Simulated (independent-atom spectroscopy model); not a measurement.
X-ray reflectivity of Zr / Pd / TiO₂ / GaAs / SiC

Simulated: specular X-ray reflectivity by Parratt recursion with Névot-Croce roughness and Henke factors; no beam divergence or background; θ is the grazing angle of incidence, not 2θ. Photon energy 8047.8 eV; layers from the top.

```tsv
layer	density (g/cm³)	thickness (nm)	roughness of its top (nm)
Zr	5.89	53.9	0.67
Pd	10.69	11.8	0.85
TiO₂	3.9	21.8	0.59
GaAs	4.98	19.6	0.71
SiC	3.21	substrate	0.41
```

(θ (°), log₁₀ R): (0.060, -0.01), (0.070, -0.01), (0.080, -0.01), (0.090, -0.01), (0.100, -0.02), (0.110, -0.02), (0.120, -0.02), (0.130, -0.02), (0.140, -0.02), (0.150, -0.03), (0.160, -0.03), (0.170, -0.03), (0.180, -0.03), (0.190, -0.04), (0.200, -0.04), (0.210, -0.04), (0.220, -0.05), (0.230, -0.05), (0.240, -0.05), (0.250, -0.06), (0.260, -0.07), (0.270, -0.07), (0.280, -0.08), (0.290, -0.09), (0.300, -0.11), (0.310, -0.14), (0.320, -0.19), (0.330, -0.32), (0.340, -0.47), (0.350, -0.56), (0.360, -1.13), (0.370, -0.71), (0.380, -0.61), (0.390, -1.06), (0.400, -1.97), (0.410, -0.80), (0.420, -0.66), (0.430, -0.90), (0.440, -1.85), (0.450, -1.31), (0.460, -0.88), (0.470, -0.88), (0.480, -1.16), (0.490, -2.05), (0.500, -1.84), (0.510, -1.29), (0.520, -1.25), (0.530, -1.51), (0.540, -2.12), (0.550, -2.64)

The reflectivity stays below one half from 0.33° on. Away from its ends the grid shows 4 minima deeper than 0.02 in log₁₀ R, and log₁₀ R is -2.6 at 0.55°.
